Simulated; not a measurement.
Crystals of one structure type (CdI2 type), relaxed and computed with plane-wave PAW PBE.

| crystal | a (Å) | V (Å³/atom) | ΔH_f (eV/atom) | gap (eV) |
|---|---|---|---|---|
| TiS2 | 3.416 | 22.18 | -1.30 | none |
| SnS2 | 3.703 | 27.65 | -0.39 | 1.53 |
| HfS2 | ? | ? | ? | ? |
| PtS2 | 3.577 | 23.88 | -0.38 | 1.46 |

Problem. Some entries are withheld; supply them.

Solution. 
- HfS2, a (Å): 3.652
- HfS2, V (Å³/atom): 26.42
- HfS2, ΔH_f (eV/atom): -1.58
- HfS2, gap (eV): 1.25

Relaxed far from the usual cell of the phase: TiS2, CdI2 type; SnS2, CdI2 type; HfS2, CdI2 type; PtS2, CdI2 type. Weakly bound layers, chains or molecules computed without a dispersion correction, so cells and soft constants are ill determined: TiS2, CdI2 type; SnS2, CdI2 type; HfS2, CdI2 type; PtS2, CdI2 type. All cells were relaxed under the symmetry of their starts (and spin orders); stability against distortions was not tested throughout. Rows with no word on spin ran without spin polarisation. Scalar-relativistic: spin–orbit coupling is off unless named, which matters more the heavier the elements.

Potentials: the earlier of the program's two PAW sets.

Formation energies count from the lowest solids of the elements computed at the same level, not from gases.
